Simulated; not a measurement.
A relaxed cell of MoW₂S₆ is given with its symmetry left out. The cell was found from a structure generator's guess, not taken from experiment.

Level of theory: DFT PBE, scalar-relativistic, plane waves, PAW. Cutoff 420 eV, Γ-centred mesh, Gaussian smearing, no spin polarisation.

```
CELL_PARAMETERS angstrom
5.62881 0.00000 0.00000
2.79231 4.88749 0.00000
0.87474 1.46921 7.22909
ATOMIC_POSITIONS crystal
Mo 0.05231 0.94855 0.99690
W 0.28134 0.33896 0.99647
W 0.66215 0.71977 0.99636
S 0.66809 0.38354 0.83183
S 0.33594 0.07050 0.76930
S 0.00045 0.73471 0.76927
S 0.66460 0.95139 0.21335
S 0.35209 0.58258 0.21312
S 0.98304 0.26999 0.21340
```

Formation energies are uncorrected and refer to the elements' standard structures at the same level.

Task: Find its symmetry and describe it.

Result: P1 (No. 1). Conventional cell: a = 5.629 Å, b = 5.629 Å, c = 7.429 Å, α = 76.7°, β = 83.2°, γ = 60.3°. Mo has 6 S at 2.31–2.55 Å and 4 W at 3.01–3.05 Å; W on its first site has 6 S at 2.30–2.56 Å, 2 Mo at 3.01–3.05 Å and 2 W at 3.05 Å; around W on its second site lie 6 S at 2.30–2.56 Å, 2 Mo at 3.01–3.05 Å and 2 W at 3.05 Å; around S on its first site lie 2 W at 2.46 Å and 1 Mo at 2.48 Å; 5 more sites not described.

Task: How far does it lie from the elements in energy?

Result: −0.666 eV/atom. A negative formation energy is needed for stability but isn't enough: competing phases decide.

Task: Is it a metal?

Result: No, the gap on the 6×6×4 mesh is 0.80 eV.

The last run used a 6×6×4 mesh (in the run's order of axes) for its 9-atom cell and Gaussian smearing of 0.02 eV. No dispersion correction is applied, so the spacing and binding between layers, chains or molecules are poorly described. These runs have no spin–orbit coupling, which can matter for W. Kohn–Sham gaps at this level usually fall short of measured ones. The reference form of S is held partly by dispersion forces, which this level lacks. This cell was reached by moving the atoms of another relaxed cell at random and relaxing again, last within the group found; it had no such test of its own.

Wall-clock times with 9 atoms in the input, where recorded: PBE single point, 7.7 s; PBE cell relaxation, 70 s. They ran on 4 threads of Arm Neoverse V2. Launch command: `dft run input.yaml --threads 4 --pin off --max-ram 8192MiB --backend cpu --events-out ev --progress --plain --runs-dir out`. The times give a sense of scale, and aren't a controlled comparison. The hosts were shared with other jobs. The program was a development build.
